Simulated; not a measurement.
The lowest calculated structure of ZrO2 and denser ones, each relaxed at zero pressure. Computed with r2SCAN (plane waves to 500 eV, PAW, scalar-relativistic).

```
structure                                                                      E − E(first row) (eV/atom)  V (Å³/atom)
-----------------------------------------------------------------------------  --------------------------  -----------
P2₁/c, mP12, AFLOW prototype A2B_mP12_14_2e_e (C43, as in ZrO2), non-magnetic                           0        11.81
Pnma, oP12, AFLOW prototype A2B_oP12_62_2c_c (C23, as in PbCl2), non-magnetic                       0.089        10.11
P-62m, hP9, AFLOW prototype A2B_hP9_189_fg_bc (C22, as in Fe2P), non-magnetic                       0.121         9.99
Fm-3m, cF12, fluorite type, non-magnetic                                                            0.056        10.99
```

**Question.** Estimate from H = E + PV, with the volumes held at these values, the pressure at which each denser structure becomes favourable. Which of these comes first?

**Answer.** The enthalpies cross at P = ΔE / (−ΔV); 1 eV/Å³ is 160.2 GPa.
- Pnma, oP12, AFLOW prototype A2B_oP12_62_2c_c (C23, as in PbCl2), non-magnetic: 0.089 / (11.81 − 10.11) × 160.2 ≈ 8.4 GPa
- P-62m, hP9, AFLOW prototype A2B_hP9_189_fg_bc (C22, as in Fe2P), non-magnetic: 0.121 / (11.81 − 9.99) × 160.2 ≈ 11 GPa
- Fm-3m, cF12, fluorite type, non-magnetic: 0.056 / (11.81 − 10.99) × 160.2 ≈ 11 GPa

First among these: Pnma, oP12, AFLOW prototype A2B_oP12_62_2c_c (C23, as in PbCl2), non-magnetic, near 8.4 GPa. This leaves out the compression of both phases, so the common tangent of the full E(V) curves can lie elsewhere, the more so the higher the pressure.

 2 generated cells of layers, chains or molecules, poorly bound without dispersion, are left out. Each run could gain symmetry but not lose that of its start, so entries can be saddle points. From databases, or of a type measured for this composition: P2₁/c, mP12, AFLOW prototype A2B_mP12_14_2e_e (C43, as in ZrO2), non-magnetic; Fm-3m, cF12, fluorite type, non-magnetic; the Pnma cell, placed on the cotunnite type, is also a known high-pressure phase of ZrO2. The P-62m cell is a generated one. The orthorhombic Pbca phase, which forms from the monoclinic one under pressure before the cotunnite type does, is not among these structures. Each structure is listed in the lowest spin state found for it. Energies are at zero temperature and pressure, without zero-point motion. Each cell has its own k-point mesh; energy differences are given only to the digits this allows. No spin polarisation in the result. Gaps of cells over 8 atoms come from the SCF mesh and high-symmetry points alone.
